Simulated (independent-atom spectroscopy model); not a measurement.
## YbCr₂Si₂: photoelectron survey

Material: YbCr₂Si₂, density 6.988 g/cm³ (from a DFT-relaxed cell). Simulated survey. Each area is atoms × Dirac-Hartree-Slater cross section × dipole angular factor (unpolarised light) × TPP-2M mean free path, with flat transmission and tabulated elemental binding energies, so there are no chemical shifts. The TPP-2M gap parameter is set to 0, which shortens the paths if the solid is an insulator. Listed are full shells bound by more than 14 eV, with kinetic energy above 150 eV and area above 1 % of the strongest (a doublet is listed only if both partners pass the cuts on binding and kinetic energy, and then whole if its stronger partner passes 1 %); Auger lines and the 2s levels of N, O and F are left out, and shallow levels are bands in real solids.

Conditions: photon energy 1486.7 eV, 45° between source and analyser.

Peaks as binding energy (eV) (assignment, relative intensity): 24.1 (Yb 5p3/2, 5.4), 30.3 (Yb 5p1/2, 2.6), 42.2 (Cr 3p, 21.8), 52.0 (Yb 5s, 2.6), 74.1 (Cr 3s, 10.0), 99.2 (Si 2p3/2, 10.3), 99.8 (Si 2p1/2, 5.3), 149.7 (Si 2s, 15.4), 182.4 (Yb 4d5/2, 71.2), 191.2 (Yb 4d3/2, 49.4), 339.7 (Yb 4p3/2, 35.7), 388.7 (Yb 4p1/2, 14.9), 480.5 (Yb 4s, 11.4), 574.1 (Cr 2p3/2, 100.0), 583.8 (Cr 2p1/2, 51.5), 696.0 (Cr 2s, 43.3).

Problem. How do the shares of the listed intensity compare with the atomic fractions?

Solution. Cr: 50.3 % of the intensity, 40.0 % of the atoms; Yb: 42.9 % of the intensity, 20.0 % of the atoms; Si: 6.9 % of the intensity, 40.0 % of the atoms. Subshell cross sections and mean free paths differ from peak to peak.
